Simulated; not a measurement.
TePb:
```yaml
crystal:
  lattice:
    - [7.96421, 0.00000, 0.00000]
    - [0.00000, 4.57196, 0.00000]
    - [0.00000, 0.00000, 7.91295]
  atoms:
    - { symbol: Te, position: [0.24995, 0.75000, 0.08354] }
    - { symbol: Te, position: [0.75005, 0.25000, 0.91646] }
    - { symbol: Te, position: [0.25005, 0.25000, 0.58354] }
    - { symbol: Te, position: [0.74995, 0.75000, 0.41646] }
    - { symbol: Pb, position: [0.00001, 0.75000, 0.75001] }
    - { symbol: Pb, position: [0.99999, 0.25000, 0.24999] }
    - { symbol: Pb, position: [0.49999, 0.25000, 0.25001] }
    - { symbol: Pb, position: [0.50001, 0.75000, 0.74999] }
```

Relaxed with PBE. Special points in fractions of this cell's reciprocal vectors: Γ (0.000, 0.000, 0.000); X (0.500, 0.000, 0.000); S (0.500, 0.500, 0.000); Y (0.000, 0.500, 0.000); Z (0.000, 0.000, 0.500); U (0.500, 0.000, 0.500); R (0.500, 0.500, 0.500); T (0.000, 0.500, 0.500).

Task: List the band energies nearest the valence-band maximum at these points for the unnamed program at the PBE level (PAW).

Result: In eV from the valence-band maximum; about four levels below and three above (degenerate sets whole), none deeper than 8.9 eV; points with the same levels are listed once.

```
k                    below                                    above
-  -----------------------  ---------------------------------------
Γ  -1.08 -1.08 -1.03 -0.12                           0.09 0.20 0.91
X  -1.35 -1.35 -1.34 -1.34  1.97 1.97 2.05 2.05 2.06 2.06 2.06 2.06
S  -1.25 -1.25 -1.25 -1.25                      0.72 0.72 0.72 0.72
Y  -2.37 -2.37 -0.35 -0.35                      1.52 1.52 2.28 2.28
Z  -1.14 -1.14 -1.08 -1.08                      0.72 0.72 1.36 1.36
U  -1.28 -1.28 -1.28 -1.28                      1.87 1.87 1.87 1.87
R  -2.24 -2.24 -2.24 -2.24                      1.97 1.97 1.97 1.97
T  -1.22 -1.22 -1.03 -1.03                      0.20 0.20 0.91 0.91
```

Space group P6_3/mmc (NiAs type). The first step of the workflow began from a Materials Project structure, measured or hypothetical; the Crystallography Open Database copy checked does not list it. It is not the phase usual at ambient conditions (space group No. 225). The PBE relaxation kept the symmetry of its start; whether a distortion lowers the energy is not shown. Point labels and valley counts follow the cell and symmetry of the run, lower than the named group. Scalar-relativistic: spin–orbit coupling is off unless named, which matters more the heavier the elements.

Potentials: the later of the program's two PAW sets.
